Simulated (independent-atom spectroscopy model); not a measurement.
**X-ray reflectivity of Sc / AlN / Si / MgO**

Calculated: specular X-ray reflectivity by Parratt recursion with Névot-Croce roughness and Henke factors; no beam divergence or background; θ is the grazing angle of incidence, not 2θ. Photon energy 10000 eV; layers from the top.

```csv
layer,density (g/cm³),thickness (nm),roughness of its top (nm)
Sc,2.72,3.19,0.97
AlN,3.15,24.5,0.52
Si,2,4.99,0.16
MgO,3.58,substrate,0.29
```

| θ (°) | log₁₀ R |
| --- | --- |
| 0.07 | -0.01 |
| 0.09 | -0.02 |
| 0.11 | -0.02 |
| 0.13 | -0.02 |
| 0.15 | -0.03 |
| 0.17 | -0.04 |
| 0.19 | -0.05 |
| 0.21 | -0.52 |
| 0.23 | -0.42 |
| 0.25 | -2.03 |
| 0.27 | -1.26 |
| 0.29 | -1.10 |
| 0.31 | -1.45 |
| 0.33 | -2.56 |
| 0.35 | -2.22 |
| 0.37 | -1.79 |
| 0.39 | -1.85 |
| 0.41 | -2.26 |
| 0.43 | -3.18 |
| 0.45 | -2.75 |
| 0.47 | -2.42 |
| 0.49 | -2.47 |
| 0.51 | -2.84 |
| 0.53 | -3.70 |
| 0.55 | -3.48 |
| 0.57 | -3.08 |
| 0.59 | -3.09 |
| 0.61 | -3.45 |
| 0.63 | -4.54 |
| 0.65 | -4.38 |
| 0.67 | -3.78 |
| 0.69 | -3.79 |
| 0.71 | -4.20 |
| 0.73 | -4.69 |
| 0.75 | -4.19 |
| 0.77 | -4.00 |
| 0.79 | -4.20 |
| 0.81 | -5.17 |
| 0.83 | -4.80 |
| 0.85 | -4.06 |
| 0.87 | -3.86 |
| 0.89 | -3.95 |
| 0.91 | -4.35 |
| 0.93 | -4.87 |
| 0.95 | -4.30 |
| 0.97 | -3.96 |
| 0.99 | -3.89 |
| 1.01 | -4.05 |
| 1.03 | -4.40 |
| 1.05 | -4.63 |
| 1.07 | -4.34 |
| 1.09 | -4.13 |
| 1.11 | -4.12 |
| 1.13 | -4.29 |
| 1.15 | -4.62 |
| 1.17 | -4.82 |
| 1.19 | -4.66 |
| 1.21 | -4.52 |
| 1.23 | -4.55 |
| 1.25 | -4.74 |

The reflectivity stays below one half from 0.21° on. Away from its ends the grid shows 11 minima deeper than 0.02 in log₁₀ R, and log₁₀ R is -4.7 at 1.25°.
